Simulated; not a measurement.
Problem. Name crystals whose computed values (DFT-PBE with PAW potentials) fall in these windows: B₀ by P(V) fit (GPa) 42 to 60; electron conductivity mass (mₑ) 0.63 to 0.79; gap (eV) 3.7 to 5.2.

Solution. 

```csv
crystal,B₀ by P(V) fit (GPa),electron conductivity mass (mₑ),gap (eV)
"BAsO4, I-4 (As on 2a, B on 2c, O on 8g)",51.8,0.70,4.45
"Li2CN2, I4/mmm (N on 4e, C on 2a, Li on 4d)",45.6,0.76,3.75
```
Others may fit too.

Standing as an ambient phase not checked: BAsO4, I-4 (As on 2a, B on 2c, O on 8g); Li2CN2, I4/mmm (N on 4e, C on 2a, Li on 4d). All cells were relaxed under the symmetry of their starts (and spin orders); stability against distortions was not tested throughout. Scalar-relativistic: spin–orbit coupling is off unless named, which matters more the heavier the elements.

Potentials: the later of the program's two PAW sets.
